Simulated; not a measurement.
Polymorphs of TlCl, each relaxed with r²SCAN+D4 in a plane-wave PAW code:

A: CsCl type (Pm-3m)
a = b = c = 3.8304 Å, α = β = γ = 90.00°

```csv
atom,site,symmetry,x,y,z
Tl,1a,m-3m,0.0000,0.0000,0.0000
Cl,1b,m-3m,0.5000,0.5000,0.5000
```

B: CsCl type (Pm-3m)
a = b = c = 3.9313 Å, α = β = γ = 90.00°

| atom | site | symmetry | x | y | z |
|---|---|---|---|---|---|
| Tl | 1a | m-3m | 0.0000 | 0.0000 | 0.0000 |
| Cl | 1b | m-3m | 0.5000 | 0.5000 | 0.5000 |

Order them by energy per atom at 0 K (lowest first) at the level r²SCAN+D4.

B (+0 meV/atom), A (+7 meV/atom)

Give each one's gap.

A 2.49 eV; B 2.67 eV.

All cells were relaxed under the symmetry of their starts (and spin orders); stability against distortions was not tested throughout. Scalar-relativistic: spin–orbit coupling is off unless named, which matters more the heavier the elements.

Energies hold the estimated change up to a 700 eV cutoff; steps of a few meV lie near the error of the meshes.

Potentials: the later of the program's two PAW sets.
